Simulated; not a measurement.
# Is this TiWC2 stable against decomposition?

These are results of an electronic-structure code, DFT PBE, scalar-relativistic, plane waves, PAW, not measurements. All cells share a 420 eV cutoff and Γ-centred k meshes spaced at most about 0.3 Å⁻¹ (about 0.25 or finer for metals, 2π included). No spin polarisation.

The zero of energy is the elements' standard structures at the same level; no fitted shifts are applied.

Temperature and zero-point effects are left out. No dispersion correction is applied, so the spacing and binding between layers, chains or molecules are poorly described (TiWC2 R3m). Spin–orbit coupling, which can matter for W, is left out. The reference form of C is held partly by dispersion forces, which this level lacks.

The competitors are the elements and 8 reference phases of this chemical system (from databases or known types: Ti2C, Ti3C2, Ti8C5, TiC, TiW, TiWC2, W2C, WC), relaxed at the same level; other known phases may be missing.

The candidate was reached from: random cell.

```cif
data_structure
_symmetry_space_group_name_H-M 'P 1'
_symmetry_Int_Tables_number 1
_cell_length_a 7.1116
_cell_length_b 7.1116
_cell_length_c 7.1116
_cell_angle_alpha 28.591
_cell_angle_beta 28.591
_cell_angle_gamma 28.591
_cell_volume 72.81
loop_
_atom_site_label
_atom_site_type_symbol
_atom_site_fract_x
_atom_site_fract_y
_atom_site_fract_z
_atom_site_occupancy
Ti1 Ti 0.04356 0.04356 0.04356 1
W1 W 0.28075 0.28075 0.28075 1
C1 C 0.38224 0.38224 0.38224 1
C2 C 0.93772 0.93772 0.93772 1
```

The lowest competing mixture at this composition:

```csv
phase,space group,source,share of atoms,ΔE_f (eV/atom)
TiC,Fm-3m (No. 225),textbook type,0.5000,-0.831
WC,P-6m2 (No. 187),Materials Project,0.5000,-0.145
```

**Question.** What are the hull's energy here, the candidate's formation energy and its margin?

**Answer.** The hull lies at -0.488 eV/atom, the weighted sum of the last column. The candidate has 0.365 eV/atom, which is 0.85 eV/atom above it. The candidate matches no cell in the subsets of the Crystallography Open Database and the Materials Project at hand. The margin is far too high for a likely synthesis.
